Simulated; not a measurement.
Single point with r2SCAN, no spin polarisation. Cutoff 500 eV, PAW datasets, 9×9×4 Γ-centred k mesh, fermi-dirac filling (width 0.1 eV).

Computed maps in the lattice plane spanned by a (left to right, 3.57 Å, 11 points from zero) and b (bottom to top, 3.57 Å, 11 points from zero), 90° apart, at height 0.000 along c. The fields are smooth PAW ones with compensation charges, not the true ones near nuclei.

Valence density. Digits on a logarithmic scale: 0 up to 0.03 e/Å³, each further digit a factor of 1.6, 9 from 1.3 e/Å³ up:
```
45665445665
66665555666
66666666666
55566556655
44565335654
44565335654
55566556655
66666666666
66665555666
45665445665
14665445664
```

ELF. Ten even steps from '0' (0.20) to '9' (0.77):
```
01674114761
36997557996
67999669997
34796116974
01561221651
01561221651
34796116974
67999669997
36997557996
01674114761
70363003630
```

**Question.** The cell is HfSiSe. Which atoms lie within 0.2 Å of this plane, and where (fractions of a and b)?

**Answer.** Si at (0.00, 0.00), Si at (0.50, 0.50). The whole cell:
```
Si Se Hf
1.0
     3.57024    0.00000    0.00000
     0.00000    3.57024    0.00000
     0.00000    0.00000    8.11419
Si Se Hf
2 2 2
Cartesian
  0.0000 0.0000 0.0000
  1.7851 1.7851 0.0000
  0.0000 1.7851 4.9902
  1.7851 0.0000 3.1240
  0.0000 1.7851 2.1827
  1.7851 0.0000 5.9315
```

Origin: a known structure type with other elements, at an estimated volume, so it need not be a known compound. Caveats: atoms or cell far from equilibrium.

Cost: the run behind this (6 atoms in its input) took 93 s on one thread (processor not recorded). The program was a development build.
